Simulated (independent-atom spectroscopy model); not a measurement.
Calculated: specular X-ray reflectivity by Parratt recursion with Névot-Croce roughness and Henke factors; no beam divergence or background; θ is the grazing angle of incidence, not 2θ. Photon energy 8047.8 eV (λ = 1.5406 Å).

Q: A film of Au lies on InP (density 4.81 g/cm³, roughness 0.27 nm). What thickness, density and surface roughness give this curve?

(θ (°), log₁₀ R): (0.080, -0.01), (0.110, -0.02), (0.140, -0.02), (0.170, -0.03), (0.200, -0.03), (0.230, -0.04), (0.260, -0.05), (0.290, -0.05), (0.320, -0.06), (0.350, -0.07), (0.380, -0.08), (0.410, -0.10), (0.440, -0.11), (0.470, -0.14), (0.500, -0.18), (0.530, -0.25), (0.560, -0.42), (0.590, -0.63), (0.620, -0.88), (0.650, -0.94), (0.680, -1.25), (0.710, -1.22), (0.740, -1.31), (0.770, -1.67), (0.800, -1.51), (0.830, -1.54), (0.860, -1.94), (0.890, -1.88), (0.920, -1.71), (0.950, -1.97), (0.980, -2.34), (1.010, -2.01), (1.040, -1.97), (1.070, -2.35), (1.100, -2.54), (1.130, -2.17), (1.160, -2.20), (1.190, -2.65), (1.220, -2.73), (1.250, -2.35), (1.280, -2.39), (1.310, -2.86), (1.340, -2.94), (1.370, -2.54), (1.400, -2.55), (1.430, -3.00), (1.460, -3.18), (1.490, -2.73), (1.520, -2.69), (1.550, -3.08), (1.580, -3.43), (1.610, -2.93), (1.640, -2.82), (1.670, -3.13), (1.700, -3.65), (1.730, -3.16), (1.760, -2.96), (1.790, -3.17), (1.820, -3.77), (1.850, -3.42)

A: The curve was made with thickness 33 nm, density 19.28 g/cm³ and roughness 0.2 nm. In a fit the fringe spacing fixes the thickness, the fringe contrast, and the critical angle where the film's is the higher one, the density, and the decay at high angle the roughness. Three successive clear minima on this grid, from 1.58° to 1.82°, give λ/(2Δsin θ) ≈ 37 nm without a refraction correction.
